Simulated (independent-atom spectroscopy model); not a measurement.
## PH₄Br: X-ray fluorescence

Material: PH₄Br, density 2.421 g/cm³ (from a DFT-relaxed cell). Simulated primary fluorescence of a thick homogeneous sample (Sherman equation, xraylib cascade cross sections); no secondary enhancement or detector response. Only a fixed set of main lines is modelled (Kα, Kβ; from Sc Lℓ, Lη, Lα, Lβ1-4,6,15, Lγ1-3; from Gd Mα and Mβ, which are rough), and Siegbahn partners within 80 eV are merged at their weighted mean. Lines under 1 keV or 0.3 % are left out.

Conditions: 20.216 keV photons, incidence 90°, take-off 30° from the surface.

```
energy (keV)  assignment  relative intensity  depth (μm)
      11.908    Br Kα1,2               100.0          45
      13.290    Br Kβ1,3                18.1          53
      13.469      Br Kβ2                 1.4          54
```

The depth is the 1/e sampling depth of each line in this geometry.

No peak is listed for P, H: its lines are not excited, lie outside the range or fall under the cut.
